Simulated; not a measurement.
TiPbO$_{3}$:
```yaml
crystal:
  lattice:
    - [3.92280, 0.00000, 0.00000]
    - [0.00000, 3.92280, 0.00000]
    - [0.00000, 0.00000, 3.92280]
  atoms:
    - { symbol: Ti, position: [0.50000, 0.50000, 0.50000] }
    - { symbol: Pb, position: [0.00000, 0.00000, 0.00000] }
    - { symbol: O, position: [0.50000, 0.00000, 0.50000] }
    - { symbol: O, position: [0.00000, 0.50000, 0.50000] }
    - { symbol: O, position: [0.50000, 0.50000, 0.00000] }
```

Relaxed with HSE06. Special points in fractions of this cell's reciprocal vectors: Γ (0.000, 0.000, 0.000); X (0.000, 0.500, 0.000); M (0.500, 0.500, 0.000); R (0.500, 0.500, 0.500).

Task: List the band energies nearest the valence-band maximum at these points for HSE06 (plane waves, PAW).

Result: In eV from the valence-band maximum; about four levels below and three above (degenerate sets whole), none deeper than 8.9 eV; points with the same levels are listed once.

```json
[
 {"k": "Γ", "below": "-2.02 -2.02 -2.02 -1.45 -1.45 -1.45", "above": "2.72 2.72 2.72"},
 {"k": "X", "below": "-2.27 -1.43 -1.43 0.00", "above": "2.73 3.78 4.61 4.61"},
 {"k": "M", "below": "-3.27 -3.27 -2.75 -1.56 -0.73", "above": "4.64 4.64 5.44"},
 {"k": "R", "below": "-5.33 -5.33 -0.77 -0.77 -0.77", "above": "5.05 5.05 5.05"}
]
```

Space group Pm-3m (cubic perovskite). This is a known high-temperature phase of the composition, computed here at zero pressure and temperature. Symmetry was held in the HSE06 relaxation; its stability against distortions is not shown here. The run is not spin-polarised. The hybrid was solved on a coarse mesh, the path and, where they were found, the r²SCAN edge points; its band edges are the extreme levels among these. Spin–orbit coupling is left out wherever it is not named.

Potentials: the earlier of the program's two PAW sets. The files were generated under PBE; for other functionals the program regenerates the frozen cores, and for LDA and PBEsol the local potential too.
